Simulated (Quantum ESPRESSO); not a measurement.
Field gradients of RbSrCO$_{3}$F from the PAW reconstruction of the field gradient on a scalar-relativistic PBE ground state (a modified build of Quantum ESPRESSO, JTH datasets). The input of pw.x:

```
&CONTROL
  calculation = 'scf'
  prefix = 'x'
  pseudo_dir = './pseudo'
  outdir = './out'
  tprnfor = .true.
/
&SYSTEM
  ibrav = 0
  nat = 7
  ntyp = 5
  ecutwfc = 45
  ecutrho = 180
  occupations = 'fixed'
  nbnd = 28
/
&ELECTRONS
  conv_thr = 1e-11
/
ATOMIC_SPECIES
Rb 85.468 Rb.GGA_PBE-JTH.UPF
Sr 87.620 Sr.GGA_PBE-JTH.UPF
C 12.011 C.GGA_PBE-JTH.UPF
O 15.999 O.GGA_PBE-JTH.UPF
F 18.998 F.GGA_PBE-JTH.UPF
CELL_PARAMETERS angstrom
    5.321091608026     0.000000000000     0.000000000000
   -2.660545804013     4.608200508415     0.000000000000
    0.000000000000     0.000000000000     4.962575400000
ATOMIC_POSITIONS crystal
Rb     0.666667000000     0.333333000000     0.000000000000
Sr     0.000000333333    -0.000000333333     0.500000000000
C      0.333333666667     0.666666333333     0.500000000000
O      0.474106629750     0.948212259500     0.500000000000
O      0.474106629750     0.525893370250     0.500000000000
O      0.051787740500     0.525893370250     0.500000000000
F      0.000000333333    -0.000000333333     0.000000000000
K_POINTS automatic
5 5 5 0 0 0
```
The cell was made here from a computed Materials Project entry: strained by +2 % along the unique axis and by -1 % across it, atoms relaxed (PBE without dispersion, pw.x of Quantum ESPRESSO, symmetry kept). The parent is RbSrCO3F in P-6m2; whether this form has been observed was not checked. Stability against distortions was not tested.

Vzz is the sum of three terms, each taken along its main axis: the smooth valence density, the ions (nucleus and frozen core) with the augmentation charges of all other spheres, and the all-electron minus smooth density in the atom's own sphere. The split hangs on the datasets.  Cores are frozen. Against all-electron runs on small test molecules, this scheme's |Vzz| missed by +9 % on C, −2 to +6 % on O, −6 to +4 % (−29 % in KF) on F. Rb, Sr had no test against all-electron runs. Where η passes 0.9 the sign of Vzz means little.

```
site         smooth valence density  ions and other spheres  own sphere  Vzz (a.u.)
-----------  ----------------------  ----------------------  ----------  ----------
Rb (atom 1)                  -0.105                   0.093         ___         ___
Sr (atom 2)                   0.068                  -0.066         ___         ___
C (atom 3)                    1.427                  -1.233         ___         ___
F (atom 7)                   -0.292                   0.316         ___         ___
```

Complete the blanks.


- Rb (atom 1), own sphere: -0.377
- Rb (atom 1), Vzz (a.u.): -0.390
- Sr (atom 2), own sphere: 0.125
- Sr (atom 2), Vzz (a.u.): 0.128
- C (atom 3), own sphere: 0.180
- C (atom 3), Vzz (a.u.): 0.374
- F (atom 7), own sphere: 0.082
- F (atom 7), Vzz (a.u.): 0.106
